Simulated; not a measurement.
The cell below belongs to a search over invented structures; it isn't taken from experiment.

Input and command of a plane-wave DFT calculation:

```yaml
crystal:
  lattice:
    - [4.05801913, 0.0, 0.0]
    - [-2.029009565, 3.5143476557, 0.0]
    - [0.0, 0.0, 4.0131830381]
  atoms:
    - { symbol: Er, position: [0.0, 0.0, 0.5] }
    - { symbol: Te, position: [0.6666666667, 0.3333333333, 0.0] }
basis:
  ecutwfc: 770
kpoints:
  mp_grid: { grid: [12, 12, 12] }
hamiltonian:
  xc: pbe
  pseudopotentials:
    kind: paw
    paw: { Er: "pseudopotentials/pbe/nc/lanthanide_3plus/Er.nc.paw" }
scf:
  occupations: { method: gaussian, width: 0.1 }
  n_extra_bands: 6
output:
  forces: true
  stress: true
  eigenvalues: true
  populations: true
  dos: { projected: true, de: 0.02, nscf_kmesh: { grid: [15, 15, 15] } }
  bader: false
  write_density: true
  write_potential: true
  elf: true
  volumetric_format: npy
```

```bash
dft run input.yaml --threads 1 --pin off --max-ram 2816MiB --backend cpu --events-out ev --progress --plain --runs-dir out
```

Processor: AMD EPYC (Zen 3), 1 thread, on a host shared with other jobs.

Task: Estimate time, memory and problem size.

Result: About 92 s, peak memory 0.68 GiB. It solves 20 bands at 133 k points (after reduction by symmetry) with about 2749 plane waves, in 8 SCF iterations.

With its 4f electrons in the core of a norm-conserving potential, the lanthanide is trivalent by construction, without f bands, f moments or other valences.
